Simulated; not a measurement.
Sc (hcp (Mg type), space group No. 194) at seven volumes, DFT-PBEsol with PAW potentials, shape and atoms relaxed at each. One row is withheld.

```json
[
 {"V (Å³/atom)": "21.508", "P (GPa)": "6.29"},
 {"V (Å³/atom)": "22.217", "P (GPa)": "3.91"},
 {"V (Å³/atom)": "22.926", "P (GPa)": "?"},
 {"V (Å³/atom)": "23.635", "P (GPa)": "0.00"},
 {"V (Å³/atom)": "24.344", "P (GPa)": "-1.61"},
 {"V (Å³/atom)": "25.053", "P (GPa)": "-3.02"},
 {"V (Å³/atom)": "25.762", "P (GPa)": "-4.26"}
]
```

Task: Fit the shown pressures and predict the withheld one.

Result: P = (3/2)B₀(x^(7/2) − x^(5/2))[1 + (3/4)(B′ − 4)(x − 1)] with x = (V₀/V)^(2/3). Least squares on the six rows gives V₀ = 23.634 Å³/atom, B₀ = 57.1 GPa, B′ = 3.33. At V = 22.926, x = 1.0205 and P = 1.83 GPa. The run itself gave 1.83 GPa.

Space group P6_3/mmc (hcp (Mg type)). Symmetry was held in the PBEsol relaxation; of distortions, only those at the zone centre were tested. The workflow began spin-polarised and lost its moments.

Potentials: the earlier of the program's two PAW sets. The files were generated under PBE; for other functionals the program regenerates the frozen cores, and for LDA and PBEsol the local potential too.
